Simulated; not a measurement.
Ta₂CF₂:
```xyz
5
Lattice="2.9706 0.0000 0.0000 -1.4853 2.5726 0.0000 0.0000 0.0000 37.0000" Properties=species:S:1:pos:R:3 pbc="T T F"
F      0.0000     0.0000    15.7244
Ta     1.4853     0.8575    17.1455
C      0.0000     0.0000    18.5000
Ta     0.0000     1.7151    19.8545
F      0.0000     0.0000    21.2756
```
Free-standing layer in the xy plane with vacuum along z and no interaction between images.

Relaxed with r²SCAN+D4.

### Question
All from r²SCAN+D4 in a plane-wave PAW code, unless another level is named. Give the dynamical stability at Γ.

### Answer
no clearly imaginary mode.

### Question
What about the Bader charges?

### Answer
F -0.75, Ta +1.65, C -1.80 e.

### Question
And the highest zone-centre frequency?

### Answer
21.50 THz.

Space group P-3m1 (M2XT2 MXene (hcp sites)-type). The layer was typed in or built on a layer type; whether it exists free-standing was not checked. The cell was relaxed with r²SCAN+D4 under the symmetry of its start. No spin polarisation was allowed. As this level gives no gap, phonon frequencies hold no LO–TO term and depend on the k-mesh and smearing (Fermi–Dirac, 0.1 eV here). Scalar-relativistic: spin–orbit coupling is off unless named, which matters more the heavier the elements.

Potentials: the later of the program's two PAW sets.
